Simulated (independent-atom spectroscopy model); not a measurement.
## Ion backscattering of Si₃N₄

Material: Si₃N₄, density 3.17 g/cm³ (nominal value). Calculated for a thin film: kinematic factor at the mean atomic weight, Rutherford cross section in the laboratory frame with L'Ecuyer screening, area = atoms × cross section. Energy loss, isotope splitting and nuclear resonances are left out, resolution is ideal, and atoms about as light as the ion give no peak.

Conditions: 1 MeV ⁴He ions, scattering angle 150°.

```tsv
energy (keV)	assignment	relative intensity	kinematic factor	cross section (b/sr)
333	N	29.8	0.3333	0.251
585	Si	100.0	0.5852	1.12
```

Question: How do the shares of the listed intensity compare with the atomic fractions?

Answer: Si: 77.0 % of the intensity, 42.9 % of the atoms; N: 23.0 % of the intensity, 57.1 % of the atoms. The Rutherford cross section grows roughly as Z².
